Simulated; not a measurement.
TiPbO3 (cubic perovskite)

```
CELL_PARAMETERS angstrom
      3.96654     0.00000     0.00000
      0.00000     3.96654     0.00000
      0.00000     0.00000     3.96654
ATOMIC_POSITIONS crystal
  Pb 0.00000 0.00000 0.00000
  Ti 0.50000 0.50000 0.50000
  O  0.00000 0.50000 0.50000
  O  0.50000 0.50000 0.00000
  O  0.50000 0.00000 0.50000
```

In this cell atom 5 (O, nearest neighbour Ti at 1.983 Å; its periodic images, 4.0 Å or more away, move with it) is moved by s along Cartesian [110], unit vector (0.707, 0.707, 0.000); all other atoms and the cell stay fixed.

Method: PBE (plane waves to 420 eV, PAW, scalar-relativistic). k mesh 7×7×7 (Γ-centred), Fermi-Dirac smearing 0.05 eV. Energies are smeared free energies. Spin-orbit coupling is left out, though Pb is heavy. The PAW data are the program's earlier set. This is a high-temperature form of TiPbO3. TiPbO3 is run without spin polarisation. TiPbO3 was relaxed with its symmetry unable to fall. ΔE is measured from the undisplaced structure.

```
s (Å)   ΔE (meV/cell)
------  -------------
-0.200          114.3
-0.160           71.4
-0.120           39.3
-0.080       withheld
-0.040            4.3
0.000             0.0
0.040             4.3
0.080        withheld
0.120            39.3
0.160            71.4
0.200           114.3
```

Q: Fit an even polynomial form (powers 2, 4) to the given rows and predict ΔE at s = 0.080.

A: Least squares on the 9 given rows: ΔE = (2662)·s² + (4892)·s⁴, in meV/cell with s in Å; root-mean-square residual 0.03 meV/cell. At 0.080 the fit gives 17.2 meV/cell; the calculation gives 17.2 meV/cell, the same to the digits shown. The quadratic term alone would give 17.0 meV/cell.

(For displaced atoms, the force is minus the slope of the energy, and its curvature is a force constant, which sets phonon frequencies.)
